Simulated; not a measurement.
Input:

ScGeCN:
Space group P3m1 (No. 156); a = 3.3790 Å, b = 3.3790 Å, c = 5.2888 Å, α = 90.00°, β = 90.00°, γ = 120.00°

| atom | site | symmetry | x | y | z |
|---|---|---|---|---|---|
| Sc | 1b | 3m. | 0.3333 | 0.6667 | 0.5262 |
| Ge | 1c | 3m. | 0.6667 | 0.3333 | 0.9992 |
| C | 1b | 3m. | 0.3333 | 0.6667 | 0.0927 |
| N | 1c | 3m. | 0.6667 | 0.3333 | 0.6319 |

This is the PBEsol-relaxed structure.

Question: All from PBEsol in a plane-wave PAW code, unless another level is named. Give the Born charges (a third of the trace).

Answer: Sc +3.30, Ge +2.82, C -2.84, N -3.28 e.

Question: Predict the electronic dielectric constant ε∞ (DFPT).

Answer: 8.33 (xx = yy), 7.90 (zz).

The start of the workflow was typed in or built on a structure type; neither database checked (COD, Materials Project) lists it. Its standing as an ambient phase is unchecked. The PBEsol relaxation kept the symmetry of its start; whether a distortion lowers the energy is not shown. No spin polarisation was allowed. Scalar-relativistic: spin–orbit coupling is off unless named, which matters more the heavier the elements.

Potentials: the earlier of the program's two PAW sets. The files were generated under PBE; for other functionals the program regenerates the frozen cores, and for LDA and PBEsol the local potential too.
